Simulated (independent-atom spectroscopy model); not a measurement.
X-ray reflectivity of Ir / Si

Model calculation of the specular X-ray reflectivity by Parratt recursion with Névot-Croce roughness and Henke factors; no beam divergence or background; θ is the grazing angle of incidence, not 2θ. Photon energy 6930.3 eV; layers from the top.

```
layer  density (g/cm³)  thickness (nm)  roughness of its top (nm)
   Ir            22.27            13.7                       0.72
   Si             2.33       substrate                       0.95
```

```csv
θ (°),log₁₀ R
0.1,-0.02
0.15,-0.02
0.2,-0.03
0.25,-0.04
0.3,-0.05
0.35,-0.06
0.4,-0.08
0.45,-0.09
0.5,-0.11
0.55,-0.14
0.6,-0.19
0.65,-0.26
0.7,-0.43
0.75,-0.83
0.8,-1.27
0.85,-1.16
0.9,-1.23
0.95,-1.57
1,-2.14
1.05,-2.24
1.1,-2.00
1.15,-1.97
1.2,-2.14
1.25,-2.50
1.3,-2.99
1.35,-3.05
1.4,-2.83
1.45,-2.76
1.5,-2.86
1.55,-3.10
1.6,-3.48
1.65,-3.79
1.7,-3.71
1.75,-3.59
1.8,-3.59
1.85,-3.72
1.9,-3.96
1.95,-4.27
2,-4.48
2.05,-4.47
2.1,-4.42
2.15,-4.45
2.2,-4.57
2.25,-4.78
2.3,-5.03
2.35,-5.21
2.4,-5.26
2.45,-5.27
2.5,-5.33
2.55,-5.45
2.6,-5.62
2.65,-5.83
2.7,-6.00
2.75,-6.10
2.8,-6.16
2.85,-6.24
2.9,-6.36
2.95,-6.51
3,-6.69
3.05,-6.85
```

The reflectivity stays below one half from 0.7° on. Away from its ends the grid shows 5 minima deeper than 0.02 in log₁₀ R, and log₁₀ R is -6.9 at 3.05°.
